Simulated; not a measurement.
Input:

Mg2Si (antifluorite type, space group Fm-3m)

```xyz
3
Lattice="0.0000 3.1824 3.1824 3.1824 0.0000 3.1824 3.1824 3.1824 0.0000" Properties=species:S:1:pos:R:3 pbc="T T T"
Si     0.0000     0.0000     0.0000
Mg     1.5912     1.5912     1.5912
Mg     4.7736     4.7736     4.7736
```

In this cell atom 1 (Si, nearest neighbour Mg at 2.756 Å; its periodic images, 4.5 Å or more away, move with it) is moved by s along Cartesian [110], unit vector (0.707, 0.707, 0.000); all other atoms and the cell stay fixed.

All values below come from PBE (plane waves to 420 eV, PAW, scalar-relativistic). k mesh 7×7×7 (Γ-centred), Fermi-Dirac smearing 0.05 eV. E stands for the smeared free energy. Mg2Si was relaxed with its symmetry unable to fall. ΔE is measured from the undisplaced structure.

The scan covers s from -0.550 to 0.550 Å in 11 points.

### Question
Is the energy the same for equal positive and negative displacements?

### Answer
Even: the same for both signs. With its periodic images moving along, the atom's site symmetry in this cell is m-3m.

### Question
What force acts on the atom along the line at s = -0.550 Å?

### Answer
3.65 eV/Å.

### Question
What is the energy change at s = 0.550 Å?

### Answer
873 meV/cell.

### Question
What is the force constant k = d²E/ds² of this move at s = 0?

### Answer
4.86 eV/Å².

(A displaced cell: forces are minus the slopes of the energy, force constants its curvatures, and phonons follow from these.)
